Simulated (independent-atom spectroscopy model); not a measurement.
Simulated ion backscattering from a thin film (Rutherford cross sections with L'Ecuyer screening, mean atomic weights, no energy loss or resonances); ideal resolution, and atoms about as light as the ion give no peak. Conditions: 2 MeV ⁴He ions, scattering angle 160°.

Q: Which composition gives this spectrum?

```tsv
energy (keV)	relative intensity
442	0.36
1728	100.0
```

In this model the signal per atom, relative to the largest, is 0.00904 for the peak at 442, 1.00 for the peak at 1728.

A. BPd₂
B. BPd₅
C. BPd₆
D. B₂Pd₅

A: D. Assignments: 442 B, 1728 Pd. Intensity over signal per atom gives B 0.36/0.00904 ≈ 40, Pd 100.0/1.00 ≈ 100, in the ratio 2 : 5.
